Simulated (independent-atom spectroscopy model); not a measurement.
Simulated ion backscattering from a thin film (Rutherford cross sections with L'Ecuyer screening, mean atomic weights, no energy loss or resonances); ideal resolution, and atoms about as light as the ion give no peak. Conditions: 2 MeV ⁷Li ions, scattering angle 150°.

Question: Which composition gives this spectrum?

| energy (keV) | relative intensity |
| --- | --- |
| 615 | 0.82 |
| 1755 | 100.0 |

In this model the signal per atom, relative to the largest, is 0.0164 for the peak at 615, 1.00 for the peak at 1755.

A. Na₃Hg
B. Na₃Hg₂
C. NaHg₂
D. NaHg₃

Answer: C. Assignments: 615 Na, 1755 Hg. Intensity over signal per atom gives Na 0.82/0.0164 ≈ 50, Hg 100.0/1.00 ≈ 100, in the ratio 1 : 2.
